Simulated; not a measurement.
## BAs in Pnma

Space group Pnma (No. 62); a = 6.540 Å, b = 3.413 Å, c = 5.682 Å, α = β = γ = 90.00°

| atom | site | symmetry | x | y | z |
|---|---|---|---|---|---|
| B | 4c | .m. | 0.1610 | 0.2500 | 0.4015 |
| As | 4c | .m. | 0.3355 | 0.2500 | 0.1084 |

Q: Decompose the zone-centre vibrations into irreducible representations and say which are IR or Raman active.

A: Point group mmm, 8 atoms in the primitive cell, 24 modes. Γ = 4Ag + 2B1g + 4B2g + 2B3g + 2Au + 4B1u + 2B2u + 4B3u. Acoustic: B1u + B2u + B3u. IR active: 3B1u + B2u + 3B3u. Raman active: 4Ag + 2B1g + 4B2g + 2B3g. Silent: 2Au. (Labels as in phonopy's character tables, standard setting.)

The structure was relaxed: PBE+D3(BJ), not spin-polarised. These elements were put into this structure type; it need not be a real phase. Worked out with spglib and pymatgen to 0.01 Å.
